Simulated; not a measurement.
Input:

Input:
```yaml
crystal:
  lattice:
    - [0.0, 4.2531106639, 4.2531106639]
    - [4.2531106639, 0.0, 4.2531106639]
    - [4.2531106639, 4.2531106639, 0.0]
  atoms:
    - { symbol: K, position: [0.25, 0.25, 0.25] }
    - { symbol: K, position: [0.75, 0.75, 0.75] }
    - { symbol: Ga, position: [0.0, 0.0, 0.0] }
    - { symbol: Ag, position: [0.5, 0.5, 0.5] }
    - { symbol: F, position: [0.2220767206, 0.2220767206, 0.7779232794] }
    - { symbol: F, position: [0.7779232794, 0.7779232794, 0.2220767206] }
    - { symbol: F, position: [0.7779232794, 0.2220767206, 0.2220767206] }
    - { symbol: F, position: [0.2220767206, 0.7779232794, 0.7779232794] }
    - { symbol: F, position: [0.2220767206, 0.7779232794, 0.2220767206] }
    - { symbol: F, position: [0.7779232794, 0.2220767206, 0.7779232794] }
kpoints:
  mp_grid: { grid: [6, 6, 6] }
hamiltonian:
  xc: r2scan
  pseudopotentials: { kind: paw }
scf:
  occupations: { method: gaussian, width: 0.01 }
relax:
  f_tol: 0.01
  max_steps: 60
  cell: { stress_tol: 0.015 }
output: { eigenvalues: true }
```

Output (shortened):

```
Pseudopotential: K, paw, valence charge 9
Pseudopotential: Ga, paw, valence charge 13
Pseudopotential: Ag, paw, valence charge 19
Pseudopotential: F, paw, valence charge 7
Functional definition: r2SCAN
Crystal: 10 atoms, lattice volume = 153.869 Å³
Basis set: ecut = 500 eV, 3839 PW (Γ), exchange–correlation on 180×180×180 points (64 copies of the dense FFT grid, shifted against one another)
Bands: 56, of which v1, the nominal top of the filled ones, is band 46 counted from 1 (45 counted from 0)
Symmetry: 48 space group operations
Space group: Fm-3m (ITA 225), of the structure as read, at distance tolerance 5.4e-5 Å
k-points: 16 of 216
SCF iter   1: F=—  HF=-19346.908727 eV  |F-HF|=—  |Δ(HF+E_count)|=         —  Δρ=9.87e-3  dr2=1.12e-1  dr2_τ=1.89e-1  ethr=1.77e-3  ⟨swp⟩=7.1  Hψ=3499  notcnv=0  defer=4
preconditioner: auto → Resta (q_TF=auto, 2.504 Å⁻¹)
SCF iter   2: F=—  HF=-19347.028079 eV  |F-HF|=—  |Δ(HF+E_count)|=   1.19e-1  Δρ=4.41e-3  dr2=1.65e-2  dr2_τ=2.39e-3  ethr=1.21e-4  ⟨swp⟩=3.0  Hψ=1876  notcnv=0  defer=61
SCF iter   3: F=—  HF=-19347.026528 eV  |F-HF|=—  |Δ(HF+E_count)|=   1.55e-3  Δρ=1.65e-3  dr2=2.30e-3  dr2_τ=2.05e-4  ethr=1.79e-5  ⟨swp⟩=3.9  Hψ=1656  notcnv=0  defer=61
SCF iter   4: F=—  HF=-19347.026018 eV  |F-HF|=—  |Δ(HF+E_count)|=   5.10e-4  Δρ=2.55e-4  dr2=1.31e-4  dr2_τ=1.10e-5  ethr=2.50e-6  ⟨swp⟩=2.8  Hψ=1507  notcnv=0  defer=61
SCF iter   5: F=—  HF=-19347.025976 eV  |F-HF|=—  |Δ(HF+E_count)|=   4.15e-5  Δρ=1.53e-4  dr2=3.73e-5  dr2_τ=3.23e-6  ethr=1.42e-7  ⟨swp⟩=2.0  Hψ=1279  notcnv=0  defer=61
SCF iter   6: F=—  HF=-19347.026111 eV  |F-HF|=—  |Δ(HF+E_count)|=   1.34e-4  Δρ=3.90e-5  dr2=3.08e-6  dr2_τ=2.41e-7  ethr=4.05e-8  ⟨swp⟩=2.4  Hψ=1473  notcnv=0  defer=61
SCF iter   7: F=—  HF=-19347.026111 eV  |F-HF|=—  |Δ(HF+E_count)|=   3.84e-7  Δρ=2.13e-5  dr2=4.71e-7  dr2_τ=5.24e-8  ethr=3.35e-9  ⟨swp⟩=2.0  Hψ=1583  notcnv=0  defer=61
SCF iter   8: F=-19347.026111 eV  HF=-19347.026111 eV  |F-HF|=1.26e-8  |Δ(HF+E_count)|=   7.55e-8  Δρ=3.64e-6  dr2=1.23e-8  dr2_τ=2.26e-9  ethr=1.09e-10  ⟨swp⟩=11.2  Hψ=4333  notcnv=0
SCF 1 converged in 8 iterations: F = -19347.026111 eV  dr2 = 1.23e-8
relax step   1: F+E_penalty+E_count = -19347.02611085 eV  Δ(F+E_penalty+E_count) = +0.000e0 eV  max|allowed force component| = 3.124e-3 eV/Å  Δτ_max = 0.0000 Å  P = +0.024 GPa  Ω = 153.869 Å³  (8 SCF iters, dr2 threshold 1.00e-7 eV, accepted)
Crystal: 10 atoms, lattice volume = 153.950 Å³
iter 1 solved again at ethr=9.35e-9 eV; its pass at ethr=3.10e-3 eV (dr2=8.60e-6 eV) is discarded
SCF iter   1: F=—  HF=-19347.025890 eV  |F-HF|=—  |Δ(HF+E_count)|=         —  Δρ=8.36e-5  dr2=7.73e-6  dr2_τ=6.03e-5  ethr=9.35e-9  ⟨swp⟩=2.0  Hψ=3424  notcnv=0
preconditioner: auto → Resta (q_TF=auto, 2.504 Å⁻¹)
SCF iter   2: F=—  HF=-19347.026064 eV  |F-HF|=—  |Δ(HF+E_count)|=   1.74e-4  Δρ=3.89e-5  dr2=8.53e-7  dr2_τ=1.78e-7  ethr=8.41e-9  ⟨swp⟩=2.0  Hψ=1632  notcnv=0
SCF iter   3: F=—  HF=-19347.026064 eV  |F-HF|=—  |Δ(HF+E_count)|=   4.96e-8  Δρ=1.82e-5  dr2=2.30e-7  dr2_τ=2.93e-8  ethr=9.27e-10  ⟨swp⟩=2.0  Hψ=1536  notcnv=0
SCF iter   4: F=—  HF=-19347.026064 eV  |F-HF|=—  |Δ(HF+E_count)|=   9.12e-9  Δρ=3.46e-6  dr2=1.44e-8  dr2_τ=2.02e-9  ethr=2.50e-10  ⟨swp⟩=2.1  Hψ=1383  notcnv=0
SCF iter   5: F=—  HF=-19347.026064 eV  |F-HF|=—  |Δ(HF+E_count)|=   1.60e-9  Δρ=1.31e-6  dr2=1.64e-9  dr2_τ=2.11e-10  ethr=1.57e-11  ⟨swp⟩=2.0  Hψ=1616  notcnv=0
SCF iter   6: F=-19347.026064 eV  HF=-19347.026064 eV  |F-HF|=2.51e-10  |Δ(HF+E_count)|=   1.18e-9  Δρ=4.49e-7  dr2=1.55e-10  dr2_τ=1.85e-11  ethr=1.63e-12  ⟨swp⟩=4.1  Hψ=2698  notcnv=0
SCF 2 converged in 6 iterations: F = -19347.026064 eV  dr2 = 1.55e-10
relax step   2: F+E_penalty+E_count = -19347.02606414 eV  Δ(F+E_penalty+E_count) = +4.671e-5 eV  max|allowed force component| = 4.554e-4 eV/Å  Δτ_max = 0.0003 Å  P = +0.001 GPa  Ω = 153.950 Å³  energy of the carried Pulay correction = -5.587e-5 eV  (6 SCF …
Crystal: 10 atoms, lattice volume = 153.950 Å³
iter 1 solved again at ethr=1.32e-7 eV; its pass at ethr=3.10e-3 eV (dr2=1.21e-4 eV) is discarded
SCF iter   1: F=—  HF=-19347.026038 eV  |F-HF|=—  |Δ(HF+E_count)|=         —  Δρ=3.81e-6  dr2=2.62e-9  dr2_τ=9.62e-9  ethr=1.32e-7  ⟨swp⟩=4.3  Hψ=6012  notcnv=0
preconditioner: auto → Resta (q_TF=auto, 2.504 Å⁻¹)
SCF iter   2: F=—  HF=-19347.026170 eV  |F-HF|=—  |Δ(HF+E_count)|=   1.32e-4  Δρ=2.19e-6  dr2=1.12e-9  dr2_τ=1.19e-9  ethr=2.85e-12  ⟨swp⟩=3.1  Hψ=2301  notcnv=0
SCF iter   3: F=—  HF=-19347.026170 eV  |F-HF|=—  |Δ(HF+E_count)|=   1.32e-9  Δρ=4.37e-7  dr2=6.07e-11  dr2_τ=6.03e-11  ethr=1.21e-12  ⟨swp⟩=2.0  Hψ=1377  notcnv=0
SCF iter   4: F=-19347.026170 eV  HF=-19347.026170 eV  |F-HF|=7.28e-12  |Δ(HF+E_count)|=  8.00e-11  Δρ=1.14e-7  dr2=7.75e-12  dr2_τ=7.94e-12  ethr=1.00e-12  ⟨swp⟩=4.8  Hψ=4260  notcnv=0
SCF 3 converged in 4 iterations: F = -19347.026170 eV  dr2 = 7.75e-12
relax step   3: F+E_penalty+E_count = -19347.02617022 eV  Δ(F+E_penalty+E_count) = -1.061e-4 eV  max|allowed force component| = 4.586e-4 eV/Å  Δτ_max = 0.0000 Å  P = +0.001 GPa  Ω = 153.950 Å³  stress off target by 7.05e-4 GPa  SCF on the basis re-selected at …
basis re-selected at this cell: Δ(F+E_penalty+E_count) = -1.061e-4 eV, ΔP =  0.000 GPa vs the last step
the relaxation is at rest under the 48 symmetry operations that the run kept from its start: a minimum is not shown …
SCF converged after 4 iterations
Stability not checked: this state was not tested for a lower state beside it, because too few of the mixer's solves of this state at the end of the SCF gave a …
Free energy (F): -19347.026170 eV
Harris-Foulkes:  -19347.026170 eV  (|F-HF|=7.28e-12)
Internal energy: -19347.026170 eV  (E = F + TS)
E sigma→0 (E₀):  -19347.026170 eV
Fermi energy:    6.214489 eV
--- Per-component energies (eV) ---
  E_band       = -916.412218
  E_kinetic    = 2403.987656
  E_local      = -10402.066111  (includes V_loc(G=0)·N_el)
  E_nonlocal   = 988.618311
  E_hartree    = 4368.280295
  E_xc         = -981.311637
  E_vxc        = -1388.444557  (∫ρ·V_xc dr)
  E_paw        = -8739.181742  (= ΣΔE_a)
  E_vpaw       = -1350.635470  (= ΣTr[D̂ρ^β])
  E_aug_tail   = 0.006928  (compensation charges beyond the density's cutoff)
  E_vtau       = 95.560299  (kinetic-family band-sum trace: ∫τ·v_τ [+ j·A + Jᵃ·Aᵃ] dr)
  E_ewald      = -6983.616771
  E_core_change = -1.743100  (= ΣΔE_core)
  E_smearing   =  0.000000  (= −TS)
  E_closure    =  0.000000  (closes the sum)
  Σ components = -19347.026170   (vs F -19347.026170, Δ=0.00e0)
  [band-id]    e_kinetic+e_local+e_nonlocal+2·e_hartree+e_vxc+e_vpaw+e_augmentation_tail+e_vtau = -916.412354   (vs E_band -916.412218, Δ=-1.36e-4)
--- Forces (eV/Å), atoms counted from 1 ---
  atom   1  K      0.00000000     0.00000000     0.00000000
  atom   2  K      0.00000000     0.00000000     0.00000000
  atom   3  Ga     0.00000000     0.00000000     0.00000000
  atom   4  Ag     0.00000000     0.00000000     0.00000000
  atom   5  F      0.00000000     0.00000000     0.00045862
  atom   6  F      0.00000000     0.00000000    -0.00045862
  atom   7  F      0.00045862     0.00000000     0.00000000
  atom   8  F     -0.00045862     0.00000000     0.00000000
  atom   9  F      0.00000000     0.00045862     0.00000000
  atom  10  F      0.00000000    -0.00045862     0.00000000
  max |Σ_I F_I| component: 1.84e-18 eV/Å
--- Stress (GPa, compression-positive) ---
        0.000705       0.000000       0.000000
        0.000000       0.000705       0.000000
        0.000000       0.000000       0.000705
  P = ⅓ Tr σ = 0.0007 GPa (0.007 kbar)
--- Band table (eV; the first three rows and the last of 16) ---
  k-point 0: bands = ["-86.1914", "-48.9104", "-48.9104", "-48.9104", "-25.0464", "-25.0248", "-19.5035", "-18.9396", "-18.9396", "-18.9396", "-18.8481", "-18.8481", "-8.9136", "-8.9136", "-8.9136", "-8.8972", "-8.8972", "-7.8213", "-7.8213", "-7.8213", …
  k-point 1: bands = ["-86.1914", "-48.9104", "-48.9104", "-48.9104", "-25.0445", "-25.0259", "-19.4953", "-18.9532", "-18.9383", "-18.9383", "-18.8499", "-18.8499", "-8.9126", "-8.9126", "-8.9111", "-8.8974", "-8.8974", "-7.8131", "-7.8131", "-7.8056", …
  k-point 2: bands = ["-86.1914", "-48.9104", "-48.9104", "-48.9104", "-25.0398", "-25.0291", "-19.4774", "-18.9818", "-18.9356", "-18.9356", "-18.8537", "-18.8537", "-8.9112", "-8.9112", "-8.9064", "-8.8975", "-8.8975", "-7.7925", "-7.7925", "-7.7688", …
  k-point 15: bands = ["-86.1914", "-48.9104", "-48.9104", "-48.9104", "-25.0353", "-25.0318", "-19.4670", "-18.9661", "-18.9449", "-18.9424", "-18.8815", "-18.8492", "-8.9137", "-8.9064", "-8.9060", "-8.9051", "-8.8977", "-7.7885", "-7.7771", "-7.7708", …
--- Relaxed structure (2 steps of the walk, 2 accepted, 1 SCFs on fresh bases) ---
  F+E_penalty+E_count = -19347.02617022 eV   max|allowed force component| = 4.586e-4 eV/Å   (the final SCF, on the basis selected at the relaxed cell)
  cell:  # Å, volume = 153.9502 Å³
    - [0.0, 4.2538619027172055, 4.2538619027172055]
    - [4.2538619027172055, 0.0, 4.2538619027172055]
    - [4.2538619027172055, 4.2538619027172055, 0.0]
  atoms:
    - { symbol: K, position: [0.25, 0.25, 0.25] }
    - { symbol: K, position: [0.7500000000000001, 0.7500000000000001, 0.7500000000000001] }
    - { symbol: Ga, position: [0.0, 0.0, 0.0] }
    - { symbol: Ag, position: [0.5, 0.5, 0.5] }
    - { symbol: F, position: [0.22203778763315163, 0.22203778763315163, 0.7779622123668484] }
    - { symbol: F, position: [0.7779622123668485, 0.7779622123668485, 0.22203778763315152] }
    - { symbol: F, position: [0.7779622123668484, 0.22203778763315163, 0.22203778763315163] }
    - { symbol: F, position: [0.22203778763315152, 0.7779622123668485, 0.7779622123668486] }
    - { symbol: F, position: [0.22203778763315163, 0.7779622123668484, 0.22203778763315163] }
    - { symbol: F, position: [0.7779622123668485, 0.22203778763315152, 0.7779622123668486] }
```

Cost: roughly 70 core-seconds on shared cores.

The workflow started from a Materials Project entry (that database holds measured and hypothetical structures alike); the Crystallography Open Database copy checked does not list it. Whether it is the stable phase at ambient conditions was not checked. The cell was relaxed with r²SCAN under the symmetry of its start; its stability against distortions is not shown here. No spin polarisation was allowed. Spin–orbit coupling is left out wherever it is not named.

Potentials: the later of the program's two PAW sets.

The program is a plane-wave DFT code.
